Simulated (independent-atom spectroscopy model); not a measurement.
# X-ray reflectivity of Hf / CeO₂ / TiN / GaAs

Calculated: specular X-ray reflectivity by Parratt recursion with Névot-Croce roughness and Henke factors; no beam divergence or background; θ is the grazing angle of incidence, not 2θ. Photon energy 17479.3 eV; layers from the top.

| layer | density (g/cm³) | thickness (nm) | roughness of its top (nm) |
| --- | --- | --- | --- |
| Hf | 11.51 | 42 | 0.59 |
| CeO₂ | 6.32 | 6.34 | 0.33 |
| TiN | 4.89 | 33.8 | 0.6 |
| GaAs | 5.32 | substrate | 0.9 |

| θ (°) | log₁₀ R |
| --- | --- |
| 0.06 | -0.02 |
| 0.07 | -0.03 |
| 0.08 | -0.03 |
| 0.09 | -0.04 |
| 0.1 | -0.05 |
| 0.11 | -0.05 |
| 0.12 | -0.06 |
| 0.13 | -0.07 |
| 0.14 | -0.08 |
| 0.15 | -0.09 |
| 0.16 | -0.10 |
| 0.17 | -0.12 |
| 0.18 | -0.15 |
| 0.19 | -0.20 |
| 0.2 | -0.31 |
| 0.21 | -0.53 |
| 0.22 | -0.76 |
| 0.23 | -0.93 |
| 0.24 | -1.04 |
| 0.25 | -1.30 |
| 0.26 | -1.28 |
| 0.27 | -1.37 |
| 0.28 | -1.69 |
| 0.29 | -1.62 |
| 0.3 | -1.59 |
| 0.31 | -1.86 |
| 0.32 | -2.08 |
| 0.33 | -1.84 |
| 0.34 | -1.90 |
| 0.35 | -2.28 |
| 0.36 | -2.34 |
| 0.37 | -2.08 |
| 0.38 | -2.17 |
| 0.39 | -2.58 |
| 0.4 | -2.62 |
| 0.41 | -2.34 |
| 0.42 | -2.39 |
| 0.43 | -2.77 |
| 0.44 | -2.92 |
| 0.45 | -2.64 |
| 0.46 | -2.59 |
| 0.47 | -2.86 |
| 0.48 | -3.20 |
| 0.49 | -2.99 |
| 0.5 | -2.81 |
| 0.51 | -2.92 |
| 0.52 | -3.31 |
| 0.53 | -3.41 |
| 0.54 | -3.10 |
| 0.55 | -3.02 |

The reflectivity stays below one half from 0.2° on. Away from its ends the grid shows 7 minima deeper than 0.02 in log₁₀ R, and log₁₀ R is -3.0 at 0.55°. Above the critical angle this step would barely resolve the fastest fringes.
